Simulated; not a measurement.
Input:

Input:
```yaml
crystal:
  lattice:
    - [0.0, 2.966637742, 2.966637742]
    - [2.966637742, 0.0, 2.966637742]
    - [2.966637742, 2.966637742, 0.0]
  atoms:
    - { symbol: Pt, position: [0.0, 0.0, 0.0] }
    - { symbol: Ga, position: [0.25, 0.25, 0.25] }
    - { symbol: Ga, position: [0.75, 0.75, 0.75] }
kpoints:
  mp_grid: { grid: [12, 12, 12] }
  band_path:
    path:
      - [[0.0, 0.0, 0.0], [0.5, 0.0, 0.5], [0.625, 0.25, 0.625]]  # Γ-X-U
      - [[0.375, 0.375, 0.75], [0.0, 0.0, 0.0], [0.5, 0.5, 0.5], [0.5, 0.25, 0.75], [0.5, 0.0, 0.5]]  # K-Γ-L-W-X
    npoints: 18
hamiltonian:
  xc: r2scan
  pseudopotentials: { kind: paw }
scf:
  n_extra_bands: 8
  convergence: { dr2_threshold: 0.0000000001 }
  occupations: { method: gaussian, width: 0.1 }
checkpoint: { write: metal.run }
output:
  forces: true
  stress: true
  eigenvalues: true
  cutoff_correction: 700 eV
  dos:
    e_range: [-15.0, 12.0]
    de: 0.05
    nscf_kmesh: { grid: [18, 18, 18] }
    projected: { site_lists: { cell: [Ga, Pt] } }
```

Output (shortened):

```
Pseudopotential: Pt, paw, valence charge 18
Pseudopotential: Ga, paw, valence charge 13
Functional definition: r2SCAN
Crystal: 3 atoms, lattice volume = 52.218 Å³
Basis set: ecut = 500 eV, 1363 PW (Γ), exchange–correlation on 128×128×128 points (64 copies of the dense FFT grid, shifted against one another)
Bands: 30, of which v1, the nominal top of the filled ones, is band 22 counted from 1 (21 counted from 0)
Symmetry: 48 space group operations
Space group: Fm-3m (ITA 225), of the structure as read, at distance tolerance 3.7e-5 Å
k-points: 72 of 1728
SCF iter   1: F=—  HF=-20119.210927 eV  |F-HF|=—  |Δ(HF+E_count)|=         —  Δρ=1.24e-2  dr2=6.35e-2  dr2_τ=2.64e-2  ethr=1.77e-3  ⟨swp⟩=5.2  Hψ=8585  notcnv=0  defer=14
preconditioner: auto → Kerker (q_TF=auto, 2.652 Å⁻¹)
SCF iter   2: F=—  HF=-20119.217014 eV  |F-HF|=—  |Δ(HF+E_count)|=   6.09e-3  Δρ=4.30e-3  dr2=8.01e-3  dr2_τ=1.22e-3  ethr=1.44e-4  ⟨swp⟩=2.0  Hψ=4441  notcnv=0  defer=167
SCF iter   3: F=—  HF=-20119.217057 eV  |F-HF|=—  |Δ(HF+E_count)|=   4.37e-5  Δρ=2.50e-3  dr2=1.76e-3  dr2_τ=1.08e-4  ethr=1.82e-5  ⟨swp⟩=2.6  Hψ=3144  notcnv=0  defer=167
SCF iter   4: F=—  HF=-20119.217072 eV  |F-HF|=—  |Δ(HF+E_count)|=   1.49e-5  Δρ=6.70e-4  dr2=3.01e-4  dr2_τ=2.17e-5  ethr=4.00e-6  ⟨swp⟩=2.0  Hψ=2735  notcnv=0  defer=167
SCF iter   5: F=—  HF=-20119.217065 eV  |F-HF|=—  |Δ(HF+E_count)|=   7.35e-6  Δρ=2.82e-4  dr2=6.89e-5  dr2_τ=1.16e-6  ethr=6.84e-7  ⟨swp⟩=2.1  Hψ=3531  notcnv=0  defer=167
SCF iter   6: F=—  HF=-20119.217076 eV  |F-HF|=—  |Δ(HF+E_count)|=   1.13e-5  Δρ=7.65e-5  dr2=3.66e-6  dr2_τ=8.59e-7  ethr=1.57e-7  ⟨swp⟩=2.0  Hψ=2401  notcnv=0  defer=167
SCF iter   7: F=—  HF=-20119.217076 eV  |F-HF|=—  |Δ(HF+E_count)|=   4.77e-7  Δρ=2.90e-5  dr2=8.38e-7  dr2_τ=4.39e-8  ethr=8.32e-9  ⟨swp⟩=2.9  Hψ=3399  notcnv=0  defer=167
SCF iter   8: F=—  HF=-20119.217076 eV  |F-HF|=—  |Δ(HF+E_count)|=   1.09e-8  Δρ=8.54e-6  dr2=3.27e-8  dr2_τ=2.08e-9  ethr=1.90e-9  ⟨swp⟩=2.0  Hψ=2465  notcnv=0  defer=167
SCF iter  11: F=-20119.217076 eV  HF=-20119.217076 eV  |F-HF|=0.00e0  |Δ(HF+E_count)|=  3.64e-11  Δρ=1.28e-7  dr2=5.11e-12  dr2_τ=2.16e-13  ethr=1.00e-12  ⟨swp⟩=8.9  Hψ=9530  notcnv=0
SCF 1 converged in 11 iterations: F = -20119.217076 eV  dr2 = 5.11e-12
NSCF: frozen V_eff on 110 k-points
NSCF: frozen V_eff on 195 k-points
SCF converged after 11 iterations
Free energy (F): -20119.217076 eV
Harris-Foulkes:  -20119.217076 eV  (|F-HF|=0.00e0)
Internal energy: -20119.212288 eV  (E = F + TS)
E sigma→0 (E₀):  -20119.214682 eV
Entropy (-TS):   -0.004788 eV (-1.596 meV/atom)
Estimated correction to a cutoff of 700 eV: -0.003640 eV
Fermi energy:    13.525040 eV
--- Per-component energies (eV) ---
  E_band       = -315.396769
  E_kinetic    = 870.452723
  E_local      = -5614.934015  (includes V_loc(G=0)·N_el)
  E_nonlocal   = 1055.039429
  E_hartree    = 2477.835068
  E_xc         = -376.036375
  E_vxc        = -459.332285  (∫ρ·V_xc dr)
  E_paw        = -13489.151335  (= ΣΔE_a)
  E_vpaw       = -1150.878157  (= ΣTr[D̂ρ^β])
  E_aug_tail   = 0.000077  (compensation charges beyond the density's cutoff)
  E_vtau       = 28.585414  (kinetic-family band-sum trace: ∫τ·v_τ [+ j·A + Jᵃ·Aᵃ] dr)
  E_ewald      = -5040.880226
  E_core_change = -1.537634  (= ΣΔE_core)
  E_smearing   = -0.004788  (= −TS)
  E_closure    = 0.000000  (closes the sum)
  Σ components = -20119.217076   (vs F -20119.217076, Δ=0.00e0)
  [band-id]    e_kinetic+e_local+e_nonlocal+2·e_hartree+e_vxc+e_vpaw+e_augmentation_tail+e_vtau = -315.396678   (vs E_band -315.396769, Δ=9.03e-5)
--- Forces (eV/Å), atoms counted from 1 ---
  atom   1  Pt     0.00000000     0.00000000     0.00000000
  atom   2  Ga     0.00000000     0.00000000     0.00000000
  atom   3  Ga     0.00000000     0.00000000     0.00000000
  max |Σ_I F_I| component: 4.16e-17 eV/Å
--- Stress (GPa, compression-positive) ---
       -0.000224       0.000000       0.000000
        0.000000      -0.000224       0.000000
        0.000000       0.000000      -0.000224
  P = ⅓ Tr σ = -0.0002 GPa (-0.002 kbar)
--- Band table (eV; the first three rows and the last of 72) ---
  k-point 0: bands = ["-87.3687", "-41.0057", "-41.0057", "-41.0057", "-2.0849", "-2.0849", "-1.9753", "-1.9753", "-1.9753", "-1.8027", "-1.8027", "-1.8027", "-1.6644", "-1.6644", "1.9619", "8.2306", "8.2306", "8.2306", "9.9794", "9.9794", "13.9202", …
  k-point 1: bands = ["-87.3687", "-41.0058", "-41.0057", "-41.0057", "-2.0776", "-2.0776", "-1.9774", "-1.9724", "-1.9724", "-1.8054", "-1.8054", "-1.8025", "-1.6719", "-1.6719", "2.0644", "8.0993", "8.2739", "8.2739", "9.9594", "9.9594", "14.0556", …
  k-point 2: bands = ["-87.3686", "-41.0064", "-41.0058", "-41.0058", "-2.0563", "-2.0563", "-1.9806", "-1.9638", "-1.9638", "-1.8135", "-1.8135", "-1.8051", "-1.6938", "-1.6938", "2.3675", "7.7666", "8.3901", "8.3901", "9.9167", "9.9167", "13.9754", …
  k-point 71: bands = ["-87.3686", "-41.0077", "-41.0077", "-41.0068", "-1.9863", "-1.9863", "-1.9855", "-1.9389", "-1.8791", "-1.8791", "-1.8620", "-1.8139", "-1.7757", "-1.7757", "6.4380", "6.4380", "7.8630", "8.2964", "9.8158", "10.2857", "10.5249", …
```

Cost: roughly 40 core-seconds on shared cores.

The workflow started from an entry of the Crystallography Open Database (COD). Its standing as an ambient phase is unchecked. The r²SCAN relaxation kept the symmetry of its start; whether a distortion lowers the energy is not shown. The run is not spin-polarised. Spin–orbit coupling is left out wherever it is not named.

Potentials: the later of the program's two PAW sets.

The program is a plane-wave DFT code.
